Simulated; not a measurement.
Each is relaxed and computed with PBE in a plane-wave PAW code. Which is the only metal?
(A) SrCdSiS4, Ama2 (Pearson symbol oS28)
(B) YbSi2, P4/mmm (Si on 2f, Yb on 1b)
(C) SiSe2, anatase
(D) SiC, P6_222 (Si on 3d, C on 3c)

B, YbSi2, P4/mmm (Si on 2f, Yb on 1b). YbSi2: metal; SiC: gap 0.87 eV (indirect); SiSe2: gap 0.31 eV (indirect); SrCdSiS4: gap 2.70 eV (indirect). Caveat: open 4f shells can settle in a state that is not the lowest. Constructed cells (a structure type filled with these elements, in neither database checked): YbSi2, P4/mmm (Si on 2f, Yb on 1b); SiC, P6_222 (Si on 3d, C on 3c); SiSe2, anatase. Not the usual ambient phase: SiC, P6_222 (Si on 3d, C on 3c). Standing as an ambient phase not checked: SrCdSiS4, Ama2 (Pearson symbol oS28). Began spin-polarised and lost the moments: YbSi2, P4/mmm (Si on 2f, Yb on 1b). All cells were relaxed under the symmetry of their starts (and spin orders); stability against distortions was not tested throughout. No Hubbard U is applied. Spin–orbit coupling is left out wherever it is not named.

Potentials: the later of the program's two PAW sets.
